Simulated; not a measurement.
The relaxed structure here is a generated cell of Be: the first start was made by placing the elements on the sites of a structure type, and the end was not matched to a known phase here, so it may be hypothetical. Known forms of Be include space group No. 194.

A relaxed structure of Be. Calculation: r2SCAN (plane waves to 500 eV, PAW, scalar-relativistic).

```
CELL_PARAMETERS angstrom
      0.00000     1.57901     1.57901
      1.57901     0.00000     1.57901
      1.57901     1.57901     0.00000
ATOMIC_POSITIONS crystal
  Be 0.00000 0.00000 0.00000
```

Problem. Find the space group and the Wyckoff positions (tolerance 0.01 Å).

Solution. Space group Fm-3m (No. 225); a = 3.158 Å, b = 3.158 Å, c = 3.158 Å, α = 90.00°, β = 90.00°, γ = 90.00°

```
atom  site  symmetry       x       y       z
----  ----  --------  ------  ------  ------
Be      4a      m-3m  0.0000  0.0000  0.0000
```

This is the fcc (Cu type).

Problem. Give the shortest distances between elements (the closest pairs, up to four, under 3.6 Å).

Solution. Be–Be 2.23 Å.

- Volume per atom = 7.87 Å³
- Band gap = zero (metallic)
- Density of states at the Fermi level = about 0.13 states/eV/atom (0.05 eV Fermi–Dirac broadening, 25×25×25 k-mesh)

No spin polarisation in the result.

The run could not lose the symmetry of its start, so the end can be a saddle point.

It was reached from a disturbed copy of a P6/mmm (No. 191) cell (AFLOW prototype A_hP1_191_a (A_f, as in Sn)), against which it lies -0.46 eV/atom.
